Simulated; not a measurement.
Problem. Free-standing sheets of SrTi2O5, perovskite (001) sheet AB2X5 layer and SnSe2, 1T layer are relaxed with r²SCAN+D4 in a plane-wave PAW code, and their levels computed with HSE06. Aligned at the vacuum level, what band offsets and what type of junction result?

Solution. SrTi2O5: VBM -5.86, CBM -3.20 eV; SnSe2: VBM -6.55, CBM -5.07 eV. Valence offset 0.68 eV (SrTi2O5 higher), conduction offset 1.87 eV (SnSe2 lower): type II (staggered).

Natural alignment of Kohn–Sham levels: no interface dipole, strain or quasiparticle shift.

All cells were relaxed under the symmetry of their starts (and spin orders); stability against distortions was not tested throughout. Rows with no word on spin ran without spin polarisation. Scalar-relativistic: spin–orbit coupling is off unless named, which matters more the heavier the elements. Constructed layers (a layer type filled with these elements): SrTi2O5, perovskite (001) sheet AB2X5 layer.

Potentials: the later of the program's two PAW sets.

Edges and masses are those of Kohn–Sham bands, whose gap is no quasiparticle gap.
